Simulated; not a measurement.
Relaxed hypothetical HfO2 (CdI2 type):

```
CELL_PARAMETERS angstrom
      6.50406     0.00000     0.00000
     -1.62602     2.81634     0.00000
      0.00000     0.00000     5.64833
ATOMIC_POSITIONS crystal
  Hf 0.00000 0.00000 0.00000
  Hf 0.50000 0.00000 0.00000
  O  0.16667 0.66667 0.17172
  O  0.66667 0.66667 0.17172
  O  0.33333 0.33333 0.82828
  O  0.83333 0.33333 0.82828
```

The atoms are displaced by Q × the pattern below (from a DFPT mode at M = (0.5, 0.0, 0.0), largest move 1; Q in Å), at fixed cell. (q is in reciprocal vectors of the primitive cell; the cell shown is doubled to hold the pattern.)

```json
[
 {"atom": "Hf1", "x": "-0.046", "y": "-0.026", "z": "-0.011"},
 {"atom": "Hf2", "x": "0.046", "y": "0.026", "z": "0.011"},
 {"atom": "O3", "x": "-0.456", "y": "-0.263", "z": "0.850"},
 {"atom": "O4", "x": "0.456", "y": "0.263", "z": "-0.850"},
 {"atom": "O5", "x": "0.456", "y": "0.263", "z": "-0.850"},
 {"atom": "O6", "x": "-0.456", "y": "-0.263", "z": "0.850"}
]
```

Method: PBE (plane waves to 420 eV, PAW, scalar-relativistic). k mesh 6×12×6 (Γ-centred), Fermi-Dirac smearing 0.05 eV. E stands for the smeared free energy. HfO2 is run without spin polarisation. HfO2 was placed on the CdI2 prototype; in this space group it isn't among the measured cells at hand, so it is a hypothetical phase, unless it forms under other conditions; at ambient conditions HfO2 is monoclinic (space group No. 14), and the cubic fluorite phase (No. 225) is its high-temperature form. HfO2 was relaxed with its symmetry unable to fall. Spin-orbit coupling is left out, though Hf is heavy. ΔE is measured from the undisplaced structure.

```csv
Q (Å),ΔE (eV/cell)
-0.100,0.2903
-0.067,0.1285
-0.033,0.0321
0.000,0.0000
0.033,0.0321
0.067,0.1285
0.100,0.2903
```

Problem. Which DFPT wavenumber at M = (0.5, 0.0, 0.0) belongs to this mode?
(A) 384 cm⁻¹
(B) 54 cm⁻¹
(C) 491 cm⁻¹
(D) 209 cm⁻¹

Solution. C, 491 cm⁻¹. The curvature of the scan gives 491 cm⁻¹

(A displaced cell: forces are minus the slopes of the energy, force constants its curvatures, and phonons follow from these.)
